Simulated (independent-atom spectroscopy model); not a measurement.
Peak areas are calculated for a homogeneous solid (computed cross sections, dipole angular factors, TPP-2M paths, tabulated binding energies of the elements, no chemical shifts). The TPP-2M gap parameter is set to 0, which shortens the paths if the solid is an insulator. Listed are full shells bound by more than 14 eV, with kinetic energy above 150 eV and area above 1 % of the strongest (a doublet is listed only if both partners pass the cuts on binding and kinetic energy, and then whole if its stronger partner passes 1 %); Auger lines and the 2s levels of N, O and F are left out, and shallow levels are bands in real solids. Conditions: photon energy 1486.7 eV, 54.7° between source and analyser; density 11.848 g/cm³.

Problem. Every element of the compound shows at least one peak. Which elements are present, and in what ratio?

```
binding energy (eV)  relative intensity
               26.3                 5.8
               47.3                16.2
               49.9                 2.0
               50.5                 8.3
               81.4                 7.7
              153.6                75.4
              293.2                25.3
              307.2                99.2
              311.9                68.3
              333.5                11.3
              414.2                 9.1
              496.5                77.1
              521.3                38.1
              628.1                26.4
             1292.0               100.0
             1333.0                63.3
```

In this model the signal per atom, relative to the largest, is 1.00 for the peak at 1292.0, 0.496 for the peak at 307.2.

Solution. DyRh₂. Assignments: 26.3 Dy 5p, 47.3 Rh 4p3/2, 49.9 Dy 5s, 50.5 Rh 4p1/2, 81.4 Rh 4s, 153.6 Dy 4d, 293.2 Dy 4p3/2, 307.2 Rh 3d5/2, 311.9 Rh 3d3/2, 333.5 Dy 4p1/2, 414.2 Dy 4s, 496.5 Rh 3p3/2, 521.3 Rh 3p1/2, 628.1 Rh 3s, 1292.0 Dy 3d5/2, 1333.0 Dy 3d3/2. Intensity over signal per atom gives Dy 100.0/1.00 ≈ 100, Rh 99.2/0.496 ≈ 200, in the ratio 1 : 2.
